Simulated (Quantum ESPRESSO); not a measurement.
## Ba$_{2}$CaTeO$_{6}$ (Fm-3m) under strain

```
Ba2CaO6Te
1.0
    0.00000     4.25432     4.25432
    4.25432     0.00000     4.25432
    4.25432     4.25432     0.00000
Ba Ca Te O
2 1 1 6
Cartesian
  6.38149   6.38149   6.38149
  2.12716   2.12716   2.12716
  0.00000   0.00000   0.00000
  4.25432   4.25432   4.25432
  4.25432   6.21072   4.25432
  4.25432   2.29793   4.25432
  2.29793   4.25432   4.25432
  6.21072   4.25432   4.25432
  4.25432   4.25432   6.21072
  4.25432   4.25432   2.29793
```
The geometry is a computed Materials Project entry, not a measured one. It is Ba2CaTeO6 in Fm-3m; whether this form has been observed was not checked. Stability against distortions was not tested. Forces on the atoms reach 0.99 eV/Å at this level.

Isotropic strain: all lattice vectors are scaled together, so the volume changes by about three times as much; fractional positions kept.

Method: field gradients by the PAW reconstruction of the field gradient on a scalar-relativistic PBE ground state (a modified build of Quantum ESPRESSO, JTH datasets), 22.5 Ha, k-mesh 5×5×5 through Γ. Values are those of the named site's first atom. Cores are frozen. Against all-electron runs on small test molecules, this scheme's |Vzz| missed by −2 to +6 % on O. Ba, Ca, Te had no test against all-electron runs. Spin–orbit coupling is left out, a limit on Ba, Te.

Unchanged cell: Vzz O (a.u.) = 1.140.

Q: How do these values move along the path (lattice scale factor: 0.98, 1.02)?

A: 
```tsv
lattice scale factor	Vzz O (a.u.)
0.98	1.052
1	1.140
1.02	1.224
```
